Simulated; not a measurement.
Relaxed-ion elastic tensor of BIr (CsCl type, Pm-3m) in GPa (Voigt order), DFT-PBEsol with PAW potentials; density 16.87 g/cm³, 9.99 Å³ per atom.

```csv
,1,2,3,4,5,6
1,780,163,163,0.0,0.0,0.0
2,163,780,163,0.0,0.0,0.0
3,163,163,780,0.0,0.0,0.0
4,0.0,0.0,0.0,-7.7,0.0,0.0
5,0.0,0.0,0.0,0.0,-7.7,0.0
6,0.0,0.0,0.0,0.0,0.0,-7.7
```

Task: Is the crystal mechanically stable?

Result: No: the smallest eigenvalue of C is -7.7 GPa.

A made-up cell: these elements were put on the sites of a structure type; neither database checked (COD, Materials Project) lists it. Its standing as an ambient phase is unchecked. The cell was relaxed with PBEsol under the symmetry of its start. At this level the phase is dynamically unstable (imaginary phonons). The run is not spin-polarised. As this level gives no gap, shear constants depend on the k-mesh and smearing (Fermi–Dirac, 0.1 eV here). Scalar-relativistic: spin–orbit coupling is off unless named, which matters more the heavier the elements.

Potentials: the earlier of the program's two PAW sets. The files were generated under PBE; for other functionals the program regenerates the frozen cores, and for LDA and PBEsol the local potential too.
